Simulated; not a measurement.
How far is this Ca₃Ni₅ from the hull?

These are results of DFT PBE, scalar-relativistic, plane waves, PAW, not measurements. Settings: cutoff 420 eV, Γ-centred meshes spaced at most about 0.3 Å⁻¹, and about 0.25 Å⁻¹ or finer for metals (2π included), Gaussian smearing. No spin polarisation.

Formation energies are uncorrected and refer to the elements' standard structures at the same level.

Temperature and zero-point effects are left out.

The competitors are the elements and 5 reference phases of this chemical system (from databases or known types: Ca2Ni7, CaNi, CaNi2, CaNi3, CaNi5), relaxed at the same level; other known phases may be missing.

The candidate was reached from: random cell.

```
Ca Ni
1.0
    -3.23132    3.23132    3.23132
     3.23132   -3.23132    3.23132
     3.23132    3.23132   -3.23132
Ca Ni
3 5
Cartesian
  3.2313 0.0000 0.0000
  0.0000 3.2313 0.0000
  0.0000 0.0000 3.2313
  1.6157 1.6157 1.6157
  1.6157 1.6157 -1.6157
  1.6157 -1.6157 1.6157
  -1.6157 1.6157 1.6157
  0.0000 0.0000 0.0000
```

**Question.** Where does it stand against these competitors?

**Answer.** Not stable. Its formation energy is 0.201 eV/atom. The lowest competing mixture at this composition is this:

```csv
phase,space group,source,share of atoms,ΔE_f (eV/atom)
Ca,-,element,0.0625,0.000
CaNi2,Fd-3m (No. 227),Materials Project,0.9375,-0.190
```

The mixture lies at -0.178 eV/atom, and the candidate lies 0.38 eV/atom above it. The candidate matches no cell in the subsets of the Crystallography Open Database and the Materials Project at hand. The margin is far too high for a likely synthesis.
